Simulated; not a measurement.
The relaxed structure here is a generated cell of GaAs: the first start was made by placing the elements on the sites of a structure type, and the end was not matched to a known phase here, so it may be hypothetical. Known forms of GaAs include space group No. 216.

A relaxed structure of GaAs. The numbers are results of PBEsol (plane waves to 420 eV, PAW, scalar-relativistic), not measurements.

```
CELL_PARAMETERS angstrom
      4.18904     0.00000     0.00000
      0.00000     4.18904     0.00000
      0.00000     0.00000     4.52893
ATOMIC_POSITIONS crystal
  Ga 0.50000 0.50000 0.50000
  Ga 0.00000 0.00000 0.50000
  As 0.50000 0.00000 0.83457
  As 0.00000 0.50000 0.16543
```

Find the space group and the Wyckoff positions (tolerance 0.01 Å).

Space group P4/nmm, origin choice 1 (No. 129); a = b = 4.189 Å, c = 4.529 Å, α = β = γ = 90.00°

```json
[
 {"atom": "Ga", "site": "2b", "symmetry": "-4m2", "x": "0.5000", "y": "0.5000", "z": "0.5000"},
 {"atom": "As", "site": "2c", "symmetry": "4mm", "x": "0.0000", "y": "0.5000", "z": "0.1654"}
]
```

This is the AFLOW prototype AB_tP4_129_a_c (B10, as in PbO).

Give the shortest distances between elements (the closest pairs, up to four, under 3.6 Å).

As–Ga 2.59 Å; Ga–Ga 2.96 Å; As–As 3.32 Å.

| Property | Result |
|---|---|
| Volume per atom | 19.87 Å³ |
| Band gap | zero (metallic) |
| Density of states at the Fermi level | about 0.24 states/eV/atom (0.05 eV Fermi–Dirac broadening, 11×11×10 k-mesh) |

No spin polarisation in the result.

The run could not lose the symmetry of its start: the end is stationary, and may be a saddle point rather than a minimum.

It was reached from a disturbed copy of a P4/mmm (No. 123) cell, against which it lies -0.20 eV/atom.
